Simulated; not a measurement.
An unnamed-code run. Input:

Unnamed-code input:
```yaml
crystal:
  lattice:
    - [0.0, 2.639, 2.639]
    - [2.639, 0.0, 2.639]
    - [2.639, 2.639, 0.0]
  atoms:
    - { symbol: Ru, position: [0.0, 0.0, 0.0] }
    - { symbol: Zr, position: [0.5, 0.5, 0.5] }
kpoints:
  mp_grid: { grid: [11, 11, 11] }
basis: { xc_grid: 2 }
hamiltonian:
  xc: pbe
  pseudopotentials: { paw: { folder: ./paw }, kind: paw }
scf:
  occupations: { method: gaussian, width: 0.1 }
relax:
  f_tol: 0.02
  max_steps: 150
  cell: {}
output: { eigenvalues: true }
```

Output (shortened):

```
Relaxation: its limit of steps is 150 (relax.max_steps)
Pseudopotentials: kind: paw
Pseudopotential: Ru, paw, valence charge 16
Pseudopotential: Zr, paw, valence charge 12
Functional definition: PBE
Crystal: 2 atoms, lattice volume = 36.758 Å³
Basis set: ecut = 420 eV, 725 PW (Γ), exchange–correlation on 50×50×50 points (8 copies of the dense FFT grid, shifted against one another)
Bands: 18, of which v1, the nominal top of the filled ones, is band 14 counted from 1 (13 counted from 0)
Symmetry: 48 space group operations
Space group: Fm-3m (ITA 225), of the structure as read, at distance tolerance 3.3e-5 Å
k-points: 56 of 1331
Initial density: superposition of atomic densities (chi_scale 0.1, normalization cell, long waves kept (reshape's long-wave potential 0.00 eV rms))
Initial wavefunctions: pseudopotential atomic-orbital guess
Eigensolver: davidson
Functional: x = pbe(κ = 0.804, μ = 0.2195149727645171), c = pbe(β = 0.06672455060314922)
all-band conjugate gradients solve this SCF's bands
SCF 1 converged in 8 iterations: F = -10062.462786 eV  dr2 = 3.83e-8
relax step   1: F+E_penalty+E_count = -10062.46278591 eV  Δ(F+E_penalty+E_count) = +0.000e0 eV  max|allowed force component| = 0.0 eV/Å  Δτ_max = 0.0000 Å  P = +6.803 GPa  Ω = 36.758 Å³  (8 SCF iters, dr2 threshold 1.00e-7 eV, accepted)
density extrapolation: transplant  |δρ|_rms = 4.110e-2 e/Å³  SAD shift = 9.344e-2 e/Å³
Crystal: 2 atoms, lattice volume = 40.106 Å³
Basis set: ecut = 420 eV, 749 PW (Γ), exchange–correlation on 50×50×50 points (8 copies of the dense FFT grid, shifted against one another)
Initial density: handed on by an earlier stage of this run
Initial wavefunctions: those handed on with the density
SCF 2 converged in 6 iterations: F = -10062.466138 eV  dr2 = 3.68e-8
relax step   2: F+E_penalty+E_count = -10062.46613829 eV  Δ(F+E_penalty+E_count) = -3.352e-3 eV  max|allowed force component| = 0.0 eV/Å  Δτ_max = 0.0000 Å  P = -5.450 GPa  Ω = 40.106 Å³  energy of the carried Pulay correction = -1.180e-3 eV  (6 SCF iters, …
density extrapolation: transplant  |δρ|_rms = 3.927e-2 e/Å³  SAD shift = 4.196e-2 e/Å³
Crystal: 2 atoms, lattice volume = 38.544 Å³
SCF 3 converged in 6 iterations: F = -10062.496117 eV  dr2 = 5.52e-9
relax step   3: F+E_penalty+E_count = -10062.49611728 eV  Δ(F+E_penalty+E_count) = -2.998e-2 eV  max|allowed force component| = 0.0 eV/Å  Δτ_max = 0.0000 Å  P = -0.417 GPa  Ω = 38.544 Å³  energy of the carried Pulay correction = -6.424e-4 eV  (6 SCF iters, …
density extrapolation: transplant  |δρ|_rms = 4.008e-2 e/Å³  SAD shift = 3.447e-3 e/Å³
Crystal: 2 atoms, lattice volume = 38.420 Å³
SCF 4 converged in 6 iterations: F = -10062.496311 eV  dr2 = 3.04e-11
relax step   4: F+E_penalty+E_count = -10062.49631118 eV  Δ(F+E_penalty+E_count) = -1.939e-4 eV  max|allowed force component| = 0.0 eV/Å  Δτ_max = 0.0000 Å  P = +0.029 GPa  Ω = 38.420 Å³  energy of the carried Pulay correction = -5.988e-4 eV  (6 SCF iters, …
Crystal: 2 atoms, lattice volume = 38.420 Å³
Basis set: ecut = 420 eV, 749 PW (Γ), exchange–correlation on 54×54×54 points (8 copies of the dense FFT grid, shifted against one another)
Initial wavefunctions: pseudopotential atomic-orbital guess (no wavefunctions were taken with the density)
SCF 5 converged in 9 iterations: F = -10062.496882 eV  dr2 = 2.02e-18
relax step   5: F+E_penalty+E_count = -10062.49688219 eV  Δ(F+E_penalty+E_count) = -5.710e-4 eV  max|allowed force component| = 0.0 eV/Å  Δτ_max = 0.0000 Å  P = +0.025 GPa  Ω = 38.420 Å³  stress off target by 2.45e-2 GPa  SCF on the basis re-selected at this …
SCF converged after 9 iterations
Stability not checked: this state was not tested for a lower state beside it, because too few of the mixer's solves of this state at the end of the SCF gave a …
Free energy (F): -10062.496882 eV
Harris-Foulkes:  -10062.496882 eV  (|F-HF|=3.64e-12)
Internal energy: -10062.489096 eV  (E = F + TS)
E sigma→0 (E₀):  -10062.492989 eV
Entropy (-TS):   -0.007786 eV (-3.893 meV/atom)
Fermi energy:    15.966905 eV
--- Per-component energies (eV) ---
  E_band       = -224.568080
  E_kinetic    = 777.980539
  E_local      = -2315.512902  (includes V_loc(G=0)·N_el)
  E_nonlocal   = 495.190123
  E_hartree    = 799.695123
  E_xc         = -324.174441
  E_vxc        = -397.056505  (∫ρ·V_xc dr)
  E_paw        = -6468.097147  (= ΣΔE_a)
  E_vpaw       = -384.560222  (= ΣTr[D̂ρ^β])
  E_aug_tail   = 0.000640  (compensation charges beyond the density's cutoff)
  E_ewald      = -3027.571031
  E_smearing   = -0.007786  (= −TS)
  E_closure    = 0.000000  (closes the sum)
  Σ components = -10062.496882   (vs F -10062.496882, Δ=0.00e0)
--- Forces (eV/Å), atoms counted from 1 ---
  atom   1  Ru     0.00000000     0.00000000     0.00000000
  atom   2  Zr     0.00000000     0.00000000     0.00000000
  max |Σ_I F_I| component: 0.0 eV/Å
--- Stress (GPa, compression-positive) ---
        0.024520       0.000000       0.000000
        0.000000       0.024520       0.000000
        0.000000       0.000000       0.024520
  P = ⅓ Tr σ = 0.0245 GPa (0.245 kbar)
  The stress holds the Pulay correction. Without it, at fixed plane waves, as pw.x and ABINIT print it: P = -0.0269 GPa
  The stress includes an estimate of the error left by incomplete SCF convergence (largest component  0.0000 GPa; it does not cover the PAW one-centre terms).
--- Band table (eV; the first three rows and the last of 56) ---
  k-point 0: bands = ["-55.4869", "-32.5267", "-25.5721", "-25.5721", "-25.5721", "-10.4911", "-10.4911", "-10.4911", "10.3539", "12.7922", "12.7922", "13.1362", "13.1362", "13.1362", "20.3678", "20.3678", "20.3678", "22.6485"]
  k-point 1: bands = ["-55.4868", "-32.5268", "-25.5722", "-25.5722", "-25.5717", "-10.5095", "-10.4973", "-10.4973", "10.5374", "12.9020", "12.9020", "13.1349", "13.2408", "13.2408", "20.1154", "20.2404", "20.2404", "22.1443"]
  k-point 2: bands = ["-55.4864", "-32.5271", "-25.5725", "-25.5725", "-25.5704", "-10.5587", "-10.5140", "-10.5140", "11.0650", "13.1519", "13.2241", "13.2241", "13.5447", "13.5447", "19.4770", "19.8136", "19.8136", "21.1192"]
  k-point 55: bands = ["-55.4845", "-32.5145", "-25.5972", "-25.5932", "-25.5703", "-10.6160", "-10.6032", "-10.5857", "13.0099", "13.4932", "13.7750", "13.9912", "15.5157", "15.8294", "17.3087", "18.1885", "18.5965", "19.5425"]
  band table: 18 of 18 bands, residual norms ≤ 1.0e-3 eV
--- Relaxed structure (4 steps of the walk, 4 accepted, 1 SCFs on fresh bases) ---
  F+E_penalty+E_count = -10062.49688219 eV   max|allowed force component| = 0.0 eV/Å   (the final SCF, on the basis selected at the relaxed cell)
to start a new deck from the relaxed geometry:
  cell:  # Å, volume = 38.4203 Å³
    - [0.0, 2.67820256281873, 2.67820256281873]
    - [2.67820256281873, 0.0, 2.67820256281873]
    - [2.67820256281873, 2.67820256281873, 0.0]
  atoms:
    - { symbol: Ru, position: [0.0, 0.0, 0.0] }
    - { symbol: Zr, position: [0.5, 0.5, 0.5] }
```

Cost: very roughly 12 core-seconds on shared cores.

The start of the workflow was typed in or built on a structure type; neither database checked (COD, Materials Project) lists it. COD files the formula under space group No. 221, so this cell is another polymorph or a model. Its standing as an ambient phase is unchecked. The PBE relaxation kept the symmetry of its start; whether a distortion lowers the energy is not shown. The run is not spin-polarised. Spin–orbit coupling is left out wherever it is not named.

Potentials: the earlier of the program's two PAW sets.

The unnamed code is a plane-wave DFT program.
